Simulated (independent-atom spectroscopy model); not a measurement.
Model calculation of the angle-resolved photoelectron peak ratio of a uniform film on a substrate, with effective attenuation lengths from TPP-2M inelastic mean free paths (nominal band gaps) corrected for elastic scattering by the single-scattering albedo, Dirac-Hartree-Slater cross sections, magic-angle geometry in the dipole approximation. Angles are from the surface normal. Film Sc (2.69 g/cm³) on Si (2.33 g/cm³), photon energy 5414.7 eV, peaks Sc 1s (film) and Si 1s (substrate).

Attenuation lengths: 2.15 nm for the film peak in the film, 6.99 nm for the substrate peak in the film and 6.42 nm in the substrate.

Question: The model is R = R∞·[1 − exp(−d/(L_f cos θ))]/exp(−d/(L_s cos θ)), with L_f and L_s the lengths of the film and substrate peaks in the film, and R∞ = 0.9830 the ratio of the two bulk signals. How thick is the film?

```
emission angle (°)  film/substrate ratio
                 0                 0.186
                10                 0.188
                20                 0.197
                30                 0.213
                40                 0.240
                45                 0.259
                50                 0.283
                55                 0.316
```

Answer: d = 0.42 nm. At normal emission 1 − exp(−d/L_f) = 0.178 and exp(−d/L_s) = 0.942, which gives R ≈ 0.186.
